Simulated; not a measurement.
Zn₃Ni: course of a relaxation

Computed with an electronic-structure code, DFT PBE, scalar-relativistic, plane waves, PAW. Run with 420 eV cutoff, 8×8×6 k-mesh, Gaussian smearing of 0.10 eV, no spin polarisation.

What was changed: 0 of 6 Zn sites taken by Hg, cell and atoms relaxed.

Command:

```bash
dft run input.yaml --threads 1 --pin off --max-ram 2560MiB --backend cpu --events-out ev --progress --plain --runs-dir out
```

Input:

```yaml
crystal:
  lattice:
    - [1.8310800689, -1.8310800689, 3.9233580348]
    - [1.8310800689, -1.8310800689, -3.9233580348]
    - [3.6621601379, 3.6621601379, 0.0]
  atoms:
    - { symbol: Zn, position: [0.0, 0.5, 0.25] }
    - { symbol: Zn, position: [0.5, 0.0, 0.75] }
    - { symbol: Zn, position: [0.5, 1.0, 0.25] }
    - { symbol: Zn, position: [0.0, 0.5, 0.75] }
    - { symbol: Zn, position: [0.5, 0.5, 0.0] }
    - { symbol: Zn, position: [0.0, 0.0, 0.5] }
    - { symbol: Ni, position: [0.5, 0.5, 0.5] }
    - { symbol: Ni, position: [0.0, 0.0, 0.0] }
basis:
  ecutwfc: 420
kpoints:
  mp_grid: { grid: [8, 8, 6] }
hamiltonian:
  xc: pbe
scf:
  occupations: { method: gaussian, width: 0.1 }
output:
  forces: true
  stress: true
  eigenvalues: true
  write_density: true
  write_potential: true
  elf: true
  volumetric_format: npy
relax:
  adjacent_minimum: "off"
  f_tol: 0.015
  max_steps: 60
  cell: { stress_tol: 0.15 }
```

F is the free energy. Steps run on the plane waves of an earlier cell, but the last one, and at times one on the way, on a freshly chosen basis, so a repeated geometry can differ a little in energy.

Steps:

```csv
step,F − F(1) (eV),largest force component (eV/Å),V (Å³/atom),P (GPa)
1,0.0000,0.000,13.154,-0.02
2,-0.0002,0.000,13.151,0.00
3,-0.0004,0.000,13.161,-0.09
4,-0.0004,0.000,13.161,-0.09
```

Relaxed structure:

```yaml
crystal:
  lattice:
    - [1.83359, -1.83359, 3.90950]
    - [1.83359, -1.83359, -3.90950]
    - [3.67204, 3.67204, 0.00000]
  atoms:
    - { symbol: Zn, position: [0.00000, 0.50000, 0.25000] }
    - { symbol: Zn, position: [0.50000, 0.00000, 0.75000] }
    - { symbol: Zn, position: [0.50000, 0.00000, 0.25000] }
    - { symbol: Zn, position: [0.00000, 0.50000, 0.75000] }
    - { symbol: Zn, position: [0.50000, 0.50000, 0.00000] }
    - { symbol: Zn, position: [0.00000, 0.00000, 0.50000] }
    - { symbol: Ni, position: [0.50000, 0.50000, 0.50000] }
    - { symbol: Ni, position: [0.00000, 0.00000, 0.00000] }
```

Symmetry: I4/mmm, No. 139, tetragonal system. Conventional cell: a = 3.670 Å, b = 3.670 Å, c = 7.819 Å, α = 90.00°, β = 90.00°, γ = 90.00°. Zn (site symmetry -4m2) is surrounded by 8 Zn at 2.59 to 2.68 Å and 4 Ni at 2.68 Å. Zn (site symmetry 4/mmm) is surrounded by 4 Ni at 2.59 to 2.60 Å and 8 Zn at 2.68 Å. Around Ni (site symmetry 4/mmm) lie 12 Zn at 2.59 to 2.68 Å.

The run converged. The run took 2.8 min on 1 thread of Arm Neoverse V2, with other jobs on the host, peak memory 0.68 GiB.